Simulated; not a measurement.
Relaxed-ion elastic tensor of Li2S (anti-fluorite, Fm-3m) in GPa (Voigt order), plane-wave PAW LDA; density 1.77 g/cm³, 14.38 Å³ per atom.

```
92.4  23.0  23.0   0.0   0.0   0.0
23.0  92.4  23.0   0.0   0.0   0.0
23.0  23.0  92.4   0.0   0.0   0.0
 0.0   0.0   0.0  37.6   0.0   0.0
 0.0   0.0   0.0   0.0  37.6   0.0
 0.0   0.0   0.0   0.0   0.0  37.6
```

Task: Is the crystal mechanically stable?

Result: Yes: the smallest eigenvalue of C is 37.6 GPa.

Task: Work out the Voigt, Reuss and Hill averages.

Result: K_V = 46.1, K_R = 46.1, K_H = 46.1; G_V = 36.4, G_R = 36.4, G_H = 36.4 GPa.

Task: Give Young's modulus, Poisson's ratio, Pugh's ratio and the universal anisotropy index.

Result: E = 9KG/(3K + G) = 86.5 GPa; ν = 0.19; K/G = 1.27 (brittle by the Pugh limit of 1.75); A_U = 5G_V/G_R + K_V/K_R − 6 = 0.01.

Task: Estimate the sound speeds and the Debye temperature.

Result: v_l = √((K + 4G/3)/ρ) = 7320 m/s, v_t = √(G/ρ) = 4540 m/s, mean 5000 m/s; Θ = (h/k)(3n/4πV)^(1/3) v_m = 613 K.

Task: Give the Zener ratio and Young's modulus along [100], [110] and [111].

Result: A = 2C44/(C11 − C12) = 1.08; 1/E = S11 − 2(S11 − S12 − S44/2)Γ with Γ = 0, 1/4, 1/3 gives 83.3, 87.3, 88.7 GPa.

Task: Solve the Christoffel equation for the three sound speeds along [100], [110], [111].

Result: Eigenvalues of C_ijkl n_j n_l equal ρv². In km/s, slowest first: [100] 4.61, 4.61, 7.23; [110] 4.43, 4.61, 7.34; [111] 4.49, 4.49, 7.38.

The LDA relaxation kept the symmetry of its start; phonons on a q-mesh show no instability.

Potentials: the later of the program's two PAW sets.
